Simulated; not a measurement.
A structure of GaAs relaxed with PBEsol (plane waves to 420 eV, PAW, scalar-relativistic); single points at other levels follow on the same geometry (PAW; HSE06 at 420 eV on a 6×6×2 k-mesh; no spin-orbit coupling). Space group P6₃mc (No. 186).

Space group P6₃mc (No. 186); a = 3.9937 Å, b = 3.9937 Å, c = 13.1111 Å, α = 90.00°, β = 90.00°, γ = 120.00°

```csv
atom,site,symmetry,x,y,z
Ga,2a,3m.,0.0000,0.0000,0.4997
Ga,2b,3m.,0.3333,0.6667,0.2502
As,2a,3m.,0.0000,0.0000,0.3132
As,2b,3m.,0.3333,0.6667,0.0624
```

```csv
level,gap (eV),kind,conduction minimum
PBEsol,0.43,direct,Γ
HSE06,?,–,?
```

Problem. Complete the blanks.

Solution. 
- HSE06, gap (eV): 1.40
- HSE06, conduction minimum: Γ

No spin polarisation in the result.

The run could not lose the symmetry of its start.

The first start was generated by placing the elements on the sites of a structure type. Materials Project lists a structure of GaAs in the same space group, P6₃mc (No. 186); the sites were not compared with it, nor with measured phases. Known forms of GaAs include space group No. 216.
